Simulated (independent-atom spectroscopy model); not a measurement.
Model calculation of the angle-resolved photoelectron peak ratio of a uniform film on a substrate, with effective attenuation lengths from TPP-2M inelastic mean free paths (nominal band gaps) corrected for elastic scattering by the single-scattering albedo, Dirac-Hartree-Slater cross sections, magic-angle geometry in the dipole approximation. Angles are from the surface normal. Film Ti (4.24 g/cm³) on Si (2.33 g/cm³), photon energy 5414.7 eV, peaks Ti 1s (film) and Si 1s (substrate).

Attenuation lengths: 0.930 nm for the film peak in the film, 5.57 nm for the substrate peak in the film and 6.42 nm in the substrate.

Q: The model is R = R∞·[1 − exp(−d/(L_f cos θ))]/exp(−d/(L_s cos θ)), with L_f and L_s the lengths of the film and substrate peaks in the film, and R∞ = 0.7302 the ratio of the two bulk signals. How thick is the film?

| emission angle (°) | film/substrate ratio |
| --- | --- |
| 0 | 1.88 |
| 10 | 1.91 |
| 20 | 2.01 |
| 30 | 2.19 |
| 40 | 2.53 |
| 45 | 2.80 |
| 50 | 3.21 |
| 55 | 3.84 |

A: d = 5.3 nm. At normal emission 1 − exp(−d/L_f) = 0.997 and exp(−d/L_s) = 0.386, which gives R ≈ 1.88.
